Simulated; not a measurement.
CaTiO3 (cubic perovskite)

```
CaTiO3
1.0
    3.88214     0.00000     0.00000
    0.00000     3.88214     0.00000
    0.00000     0.00000     3.88214
Ca Ti O
1 1 3
Direct
  0.00000   0.00000   0.00000
  0.50000   0.50000   0.50000
  0.00000   0.50000   0.50000
  0.50000   0.50000   0.00000
  0.50000   0.00000   0.50000
```

The slice is a {100} plane (indices of the conventional cell) through the point (0.000, 0.000, 0.000) (fractional), spanned by u = [100] and v = [010] in vectors of this cell: u (3.88 Å) and v (3.88 Å, at 90° to u). It covers one period; positions are fractions (u, v).

Computed with PBE (plane waves to 420 eV, PAW, scalar-relativistic). k mesh 9×9×9. Inside the PAW spheres the values are not all-electron values, and peaks at nuclei hang on which shells count as valence. CaTiO3 is run without spin polarisation. CaTiO3 was relaxed with its symmetry unable to fall. This is a high-temperature form of CaTiO3.

Problem. Sketch the electrostatic potential energy of an electron, from the cell's mean on this plane as a map.

Solution. 
```
|xxxxxxxx      ==##%%%%%%##==      xxxxxx|
|xxxxxxxx    ::++##%%@@%%##++::    xxxxxx|
|xxxxxx      --**%%@@@@@@%%**--      xxxx|
|xx        ::++##@@@@@@@@@@##++::        |
|        ::++##%%@@%%%%%%@@%%##++::      |
|    ::--++##%%%%%%**xx**%%%%%%##++--::  |
|====++**##%%%%##xxxxxxxxxx##%%%%##**++==|
|**####%%@@@@%%xxxxxxxxxxxxxx%%@@@@%%####|
|%%%%%%@@@@%%**xxxxxxxxxxxxxx**%%@@@@%%%%|
|%%%%@@@@@@%%xxxxxxxxxxxxxxxxxx%%@@@@@@%%|
|%%%%%%@@@@%%**xxxxxxxxxxxxxx**%%@@@@%%%%|
|**####%%@@@@%%xxxxxxxxxxxxxx%%@@@@%%####|
|====++**##%%%%##xxxxxxxxxx##%%%%##**++==|
|    ::--++##%%%%%%**xx**%%%%%%##++--::  |
|        ::++##%%@@%%%%%%@@%%##++::      |
|xx        ::++##@@@@@@@@@@##++::        |
|xxxxxx      --**%%@@@@@@%%**--      xxxx|
|xxxxxxxx    ::++##%%@@%%##++::    xxxxxx|
|xxxxxxxx      ==##%%%%%%##==      xxxxxx|
|xxxxxxxxxx    ==**%%%%%%**==    xxxxxxxx|
```
Scale: ten equal steps from 1.00 (start of ' ') to 9.25 (end of '@'), in the order ' .:-=+*#%@'. Values: electrostatic potential energy of an electron, from the cell's mean, in eV. The map has 20 points along u (two characters each, u = 0 at the left) and 20 along v (v = 0 in the bottom row). Points within 0.8 Å of a nucleus are blanked (x), as the pseudised field means little there. Values under 1 eV are set to 1. The zero, the cell's mean, hangs on the PAW cores.
